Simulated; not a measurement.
Question: CoPdO$_{2}$ in space group R-3m (No. 166; Pd on 3a, Co on 3b, O on 6c) is relaxed with DFT-PBEsol with PAW potentials. What lattice parameters of the conventional cell result?

Answer: a = 2.814 Å, c = 17.636 Å.

Question: Give the free coordinates with the occupied sites.

Answer: In one choice of origin and axes:

```json
[
 {"atom": "Pd", "site": "3a", "symmetry": "-3m", "x": "0.0000", "y": "0.0000", "z": "0.0000"},
 {"atom": "Co", "site": "3b", "symmetry": "-3m", "x": "0.0000", "y": "0.0000", "z": "0.5000"},
 {"atom": "O", "site": "6c", "symmetry": "3m", "x": "0.0000", "y": "0.0000", "z": "0.1126"}
]
```

Question: Is it a metal or does it have a gap at this level?

Answer: No gap at this level.

Symmetry was held in the PBEsol relaxation. The workflow began spin-polarised and lost its moments. No Hubbard U is applied. The compound may be a true metal, but semilocal functionals without U, or a wrong spin order, can also close a gap. Spin–orbit coupling is left out wherever it is not named.

Potentials: the later of the program's two PAW sets.
